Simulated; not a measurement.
ZnS (6H polytype, P6_3mc) at seven volumes, LDA (plane waves, PAW), shape and atoms relaxed at each. One row is withheld.

```tsv
V (Å³/atom)	P (GPa)	gap on the k-mesh (eV)
16.905	10.04	2.58
17.462	?	?
18.020	2.81	2.29
18.577	0.00	2.15
19.134	-2.39	2.01
19.692	-4.42	1.89
20.249	-6.14	1.77
```

Fit the shown pressures and predict the withheld one.

Third-order Birch–Murnaghan: P = (3/2)B₀(x^(7/2) − x^(5/2))[1 + (3/4)(B′ − 4)(x − 1)] with x = (V₀/V)^(2/3). Least squares on the six rows gives V₀ = 18.577 Å³/atom, B₀ = 86.27 GPa, B′ = 4.45. At V = 17.462, x = 1.0421 and P = 6.13 GPa. The run itself gave 6.13 GPa.

Do the same for the gap.

A parabola in y = ln(V/V₀) gives E_g = 2.15 + (-4.5)y + (1)y² eV; at y = -0.0619 that is 2.43 eV. The run gave 2.43 eV.

The first step of the workflow began from a Materials Project structure, measured or hypothetical. Its sites differ from those of the usual phase in this space group: another stacking or structure type. Symmetry was held in the LDA relaxation; its stability against distortions is not shown here.

Potentials: the later of the program's two PAW sets.
